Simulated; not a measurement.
**LiPb2 and its competing phases**

Computed with DFT PBE, scalar-relativistic, plane waves, PAW. All cells share a 420 eV cutoff and Γ-centred k meshes spaced at most about 0.3 Å⁻¹ (about 0.25 or finer for metals, 2π included). No spin polarisation.

Energies over the elements count from the elements' standard structures at the same level, with no fitted energy shifts.

These are static total energies at zero pressure. These runs have no spin–orbit coupling, which can matter for Pb.

The competitors are the elements and 5 reference phases of this chemical system (from databases or known types: Li3Pb, Li7Pb2, Li8Pb3, LiPb, LiPb3), relaxed at the same level; some compounds that the Crystallography Open Database lists (Li10Pb3) aren't among them, so the margin is a lower bound.

The candidate was reached from: close-packed layers stacked ABC.

```cif
data_structure
_symmetry_space_group_name_H-M 'P-3m1'
_symmetry_Int_Tables_number 164
_cell_length_a 3.5558
_cell_length_b 3.5558
_cell_length_c 7.4832
_cell_angle_alpha 90.000
_cell_angle_beta 90.000
_cell_angle_gamma 120.000
_cell_volume 81.94
loop_
_atom_site_label
_atom_site_type_symbol
_atom_site_symmetry_multiplicity
_atom_site_Wyckoff_symbol
_atom_site_fract_x
_atom_site_fract_y
_atom_site_fract_z
_atom_site_occupancy
Li1 Li 1 a 0.00000 0.00000 0.00000 1
Pb1 Pb 2 d 0.66667 0.33333 0.68312 1
```

**Question.** Where does it stand against these competitors?

**Answer.** Not stable. Its formation energy is -0.104 eV/atom. The lowest competing mixture at this composition is this:

```tsv
phase	space group	source	share of atoms	ΔE_f (eV/atom)
Pb	-	element	0.3333	-0.0066
LiPb	Pm-3m (No. 221)	COD	0.6667	-0.280
```

The lowest database cell of Pb (-0.0066) lies slightly below the reference, hence the non-zero entry.

The mixture lies at -0.189 eV/atom, and the candidate lies at least 85 meV/atom above it. The candidate matches no cell in the subsets of the Crystallography Open Database and the Materials Project at hand. Checks: no imaginary mode on a 2×2×1 q mesh. 
